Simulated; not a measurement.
K₂S (anti-fluorite, space group No. 225) at seven volumes, plane-wave PAW HSE06, scaled uniformly. One row is withheld.

| V (Å³/atom) | P (GPa) | gap on the k-mesh (eV) |
|---|---|---|
| 30.983 | 2.30 | 3.58 |
| 32.004 | 1.41 | 3.48 |
| 33.026 | 0.66 | 3.39 |
| 34.047 | 0.02 | 3.30 |
| 35.069 | -0.53 | 3.21 |
| 36.090 | ? | ? |
| 37.111 | -1.39 | 3.05 |

Fit the shown pressures and predict the withheld one.

P = (3/2)B₀(x^(7/2) − x^(5/2))[1 + (3/4)(B′ − 4)(x − 1)] with x = (V₀/V)^(2/3). Least squares on the six rows gives V₀ = 34.078 Å³/atom, B₀ = 19.6 GPa, B′ = 4.35. At V = 36.090, x = 0.9625 and P = -0.99 GPa. The run itself gave -0.99 GPa.

Do the same for the gap.

The gap is close to linear in y = ln(V/V₀), with E_g ≈ 3.30 − 2.9y eV; at y = 0.0574 that is 3.13 eV. The run gave 3.13 eV.

Space group Fm-3m (anti-fluorite). The cell was relaxed with HSE06 under the symmetry of its start.

Potentials: the later of the program's two PAW sets.
